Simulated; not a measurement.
Li$_{2}$S (anti-fluorite), relaxed with LDA (plane waves, PAW): a = b = c = 5.5669 Å, α = β = γ = 90.00°.

```
Item                             Value
-------------------------------  -----
gap (eV)                          3.12
ΔH_f (eV/atom)                   -1.43
B₀ by P(V) fit (GPa)              46.1
electron conductivity mass (mₑ)   0.38
```

The same phase is relaxed and computed with r²SCAN in the same code. What are the cell and these values now?

a = 5.6906 Å, b = 5.6906 Å, c = 5.6906 Å, α = 90.00°, β = 90.00°, γ = 90.00°.

* **gap (eV)**: 3.87
* **ΔH_f (eV/atom)**: -1.51
* **B₀ by P(V) fit (GPa)**: 42.3
* **electron conductivity mass (mₑ)**: 0.40

All cells were relaxed under the symmetry of their starts (and spin orders); stability against distortions was not tested throughout.

Potentials: the later of the program's two PAW sets.

The program is a plane-wave DFT code.

Formation energies count from the lowest solids of the elements computed at the same level, not from gases.
